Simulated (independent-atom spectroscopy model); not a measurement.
## X-ray reflectivity of Hf / Si

Calculated: specular X-ray reflectivity by Parratt recursion with Névot-Croce roughness and Henke factors; no beam divergence or background; θ is the grazing angle of incidence, not 2θ. Photon energy 10000 eV; layers from the top.

| layer | density (g/cm³) | thickness (nm) | roughness of its top (nm) |
| --- | --- | --- | --- |
| Hf | 11.85 | 4.77 | 0.83 |
| Si | 2.33 | substrate | 0.17 |

(θ (°), log₁₀ R): (0.100, -0.05), (0.150, -0.09), (0.200, -0.23), (0.250, -0.37), (0.300, -0.53), (0.350, -0.69), (0.400, -0.88), (0.450, -1.09), (0.500, -1.32), (0.550, -1.58), (0.600, -1.88), (0.650, -2.23), (0.700, -2.66), (0.750, -3.25), (0.800, -4.14), (0.850, -4.04), (0.900, -3.56), (0.950, -3.35), (1.000, -3.26), (1.050, -3.25), (1.100, -3.29), (1.150, -3.37), (1.200, -3.48), (1.250, -3.62), (1.300, -3.77), (1.350, -3.94), (1.400, -4.09), (1.450, -4.21), (1.500, -4.30), (1.550, -4.34), (1.600, -4.37), (1.650, -4.39), (1.700, -4.41), (1.750, -4.45), (1.800, -4.49), (1.850, -4.54), (1.900, -4.60), (1.950, -4.66), (2.000, -4.72), (2.050, -4.78)

The reflectivity stays below one half from 0.25° on. Away from its ends the grid shows 1 minimum deeper than 0.02 in log₁₀ R, and log₁₀ R is -4.8 at 2.05°.
